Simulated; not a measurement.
Relaxed NbP (NbAs type, space group I4_1md):

```yaml
crystal:
  lattice:
    - [-1.67354, 1.67354, 5.71338]
    - [1.67354, -1.67354, 5.71338]
    - [1.67354, 1.67354, -5.71338]
  atoms:
    - { symbol: Nb, position: [0.99928, 0.99928, 0.00000] }
    - { symbol: Nb, position: [0.74928, 0.24928, 0.50000] }
    - { symbol: P, position: [0.41672, 0.41672, 0.00000] }
    - { symbol: P, position: [0.16672, 0.66672, 0.50000] }
```

The numbers are results of PBE (plane waves to 420 eV, PAW, scalar-relativistic), not measurements. k mesh 16×16×16 (Γ-centred), Fermi-Dirac smearing 0.05 eV. With partly filled bands, energies and forces of such displacements shift with the k mesh and the smearing. At this level the bands of NbP touch or barely overlap. NbP is run without spin polarisation. NbP was placed on the NbAs prototype; in this space group it isn't among the measured cells at hand, so whether it has been observed is unchecked. NbP was relaxed with its symmetry unable to fall.

One atom of the cell was then moved (with its periodic images), all else fixed, and the forces (eV/Å) came out as:

```csv
atom,Fx,Fy,Fz
Nb1,-2.548,0.000,-2.978
Nb2,-5.622,0.000,2.416
P3,-0.218,0.000,0.585
P4,8.389,0.000,-0.022
```

Which atom was moved, and by which vector (Å)?

P4, by (-0.61, 0.00, 0.00), 0.61 Å in all.

(A displaced cell: forces are minus the slopes of the energy, force constants its curvatures, and phonons follow from these.)
